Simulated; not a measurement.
**From formation energies to a reaction energy: Ge2F**

Level of theory: DFT PBE, scalar-relativistic, plane waves, PAW. All cells share a 420 eV cutoff and Γ-centred k meshes spaced at most about 0.3 Å⁻¹ (about 0.25 or finer for metals, 2π included). No spin polarisation.

The zero of energy is the elements' standard structures at the same level (F₂ as a molecule); no fitted shifts are applied.

Temperature and zero-point effects are left out. No dispersion correction is applied, so the spacing and binding between layers, chains or molecules are poorly described (Ge2F Fmmm, GeF2 P2_12_12_1). In Ge2F Fmmm an odd number of electrons in the primitive cell allows no gap without spin; a larger cell or a magnetic state could open one.

A trial structure of Ge2F (reached from: Mo2Rh type (Fmmm); relaxed: space group Fmmm (No. 69), a = 2.877 Å, b = 5.157 Å, c = 13.181 Å) has a formation energy of -0.521 eV/atom. At its composition the lowest mixture among the elements and 5 reference phases computed alike (others may be missing) consists of these:

```
            phase   source  ΔE_f (eV/atom)
       Ge (solid)  element          -0.003
GeF2 (P2_12_12_1)      COD          -2.095
```

The lowest database cell of Ge (-0.003) lies slightly below the reference, hence the non-zero entry.

Task: Write the balanced decomposition and find its energy per atom, per formula unit and per mole of formula units.

Result: Balancing Ge and F gives 2 Ge2F → 3 Ge + GeF2. The left side holds 6 atoms, and the products take 3/6 (Ge) and 3/6 (GeF2) of them. The mixture therefore lies at 3/6 × (-0.003) + 3/6 × (-2.095) = -1.049 eV/atom. The reaction energy is -1.049 − (-0.521) = -0.528 eV/atom. Times 3 atoms that is -1.584 eV per Ge2F, and times 96.485 it is -153 kJ per mole of Ge2F. Decomposition is downhill, so the trial structure is unstable against this mixture.
